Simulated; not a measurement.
ScPtN$_{2}$:
```
CELL_PARAMETERS angstrom
      1.59517     0.92097     5.98634
     -1.59517     0.92097     5.98634
      0.00000    -1.84194     5.98634
ATOMIC_POSITIONS crystal
  Sc 0.50000 0.50000 0.50000
  Pt 0.00000 0.00000 0.00000
  N  0.89576 0.89576 0.89576
  N  0.10424 0.10424 0.10424
```

Relaxed with PBEsol. Special points in fractions of this cell's reciprocal vectors: Γ (0.000, 0.000, 0.000); T (0.500, 0.500, 0.500); H2 (0.818, 0.182, 0.500); H0 (0.500, -0.182, 0.182); L (0.500, 0.000, 0.000); S0 (0.341, -0.341, 0.000); S2 (0.659, 0.000, 0.341); F (0.500, 0.000, 0.500).

List the band energies nearest the Fermi level at these points for PBEsol (plane waves, PAW).

In eV from the Fermi level; about four levels below and three above (degenerate sets whole), none deeper than 8.9 eV; points with the same levels are listed once.

```
k                     below                above
--  -----------------------  -------------------
Γ   -0.79 -0.79 -0.55 -0.55       3.44 3.79 3.79
T   -2.86 -2.86 -2.76 -2.76  1.38 1.38 3.70 3.70
H2  -2.49 -2.21 -2.01 -0.51       0.16 0.68 3.96
L   -4.22 -2.68 -2.48 -1.17       0.10 0.73 1.04
S0  -2.46 -2.26 -1.93 -0.56       0.22 0.67 3.94
F   -1.41 -1.24 -1.17 -0.30       0.76 3.26 3.35
```

Space group R-3m. The start of the workflow was typed in or built on a structure type; neither database checked (COD, Materials Project) lists it. Whether it is the stable phase at ambient conditions was not checked. The cell was relaxed with PBEsol under the symmetry of its start; its stability against distortions is not shown here. No spin polarisation was allowed. With an odd number of electrons in the cell and no spin polarisation, the count alone makes it a metal. Spin–orbit coupling is left out wherever it is not named.

Potentials: the earlier of the program's two PAW sets. The files were generated under PBE; for other functionals the program regenerates the frozen cores, and for LDA and PBEsol the local potential too.
